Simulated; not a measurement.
CdO (rock salt)

```
CdO
1.0
    0.00000     2.35307     2.35307
    2.35307     0.00000     2.35307
    2.35307     2.35307     0.00000
O Cd
1 1
Direct
  0.00000   0.00000   0.00000
  0.50000   0.50000   0.50000
```

The slice is a {111} plane (indices of the conventional cell) through the point (0.500, 0.500, 0.500) (fractional), spanned by u = [100] and v = [-1 2 0] in vectors of this cell: u (3.33 Å) and v (5.76 Å, at 90° to u). It covers one period; positions are fractions (u, v).

Calculation: r2SCAN (plane waves to 500 eV, PAW, scalar-relativistic). k mesh 12×12×12. Inside the PAW spheres the values are not all-electron values, and peaks at nuclei hang on which shells count as valence. CdO was relaxed with its symmetry unable to fall.

### Question
Predict the map of the electron localisation function (ELF) on the slice.

### Answer
```
v \ u  0.00  0.11  0.22  0.33  0.44  0.56  0.67  0.78  0.89
-----  ----  ----  ----  ----  ----  ----  ----  ----  ----
0.88   0.44  0.38  0.19  0.08  0.10  0.10  0.08  0.19  0.38
0.75   0.08  0.07  0.06  0.06  0.08  0.08  0.06  0.06  0.07
0.62   0.12  0.08  0.11  0.29  0.42  0.42  0.29  0.11  0.08
0.50   0.06  0.08  0.28  0.55     x     x  0.55  0.28  0.08
0.38   0.12  0.08  0.11  0.29  0.42  0.42  0.29  0.11  0.08
0.25   0.08  0.07  0.06  0.06  0.08  0.08  0.06  0.06  0.07
0.12   0.44  0.38  0.19  0.08  0.10  0.10  0.08  0.19  0.38
0.00      x     x  0.43  0.14  0.06  0.06  0.14  0.43     x
```

Values: electron localisation function (ELF). Points within 0.5 Å of a nucleus are blanked (x), as the pseudised field means little there.
